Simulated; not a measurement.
Co:
```
Co
1.0
    2.41876     0.00000     0.00000
   -1.20938     2.09471     0.00000
    0.00000     0.00000    30.00000
Co
2
Cartesian
  0.00000   1.39647  14.04115
  1.20938   0.69824  15.95885
```
The run is spin-polarised; directions of the spins, atom by atom: ↑ ↑.
Free-standing layer in the xy plane with vacuum along z and no interaction between images.

Relaxed with r²SCAN+D4. Special points in fractions of this cell's reciprocal vectors: Γ (0.000, 0.000, 0.000); M (0.500, 0.000, 0.000); K (0.333, 0.333, 0.000).

**Question.** List the band energies nearest the Fermi level at these points for plane-wave PAW r²SCAN+D4.

**Answer.** In eV from the Fermi level; about four levels below and three above (degenerate sets whole), none deeper than 8.9 eV; … stands for higher levels left out; points with the same levels are listed once.

```
k                            below           above
---  -----------------------------  --------------
Γ ↑  -2.14 -2.14 -2.10 -1.42 -1.42          0.35 …
M ↑        -1.90 -1.62 -1.08 -0.94     1.48 3.11 …
K ↑        -3.03 -2.10 -1.70 -1.70               …
Γ ↓        -0.70 -0.70 -0.69 -0.69  0.03 0.80 0.80
M ↓        -3.26 -1.36 -0.42 -0.04  0.10 1.24 1.90
K ↓        -1.57 -1.22 -1.06 -1.06  0.82 1.33 1.33
```

Space group P-3m1 (two close-packed triangular layers of Co, one over the hollows of the other). The layer was typed in or built on a layer type; whether it exists free-standing was not checked. Symmetry was held in the r²SCAN+D4 relaxation; its stability against distortions is not shown here. Magnetic state: ferromagnetic, chosen from 4 collinear starts compared on coarse meshes (ties went to the first, and starts can fall back to one state), not a proven ground state. Other orbital occupations within this spin state were not tried. The pairwise dispersion correction was not fitted to metals.

Potentials: the later of the program's two PAW sets.
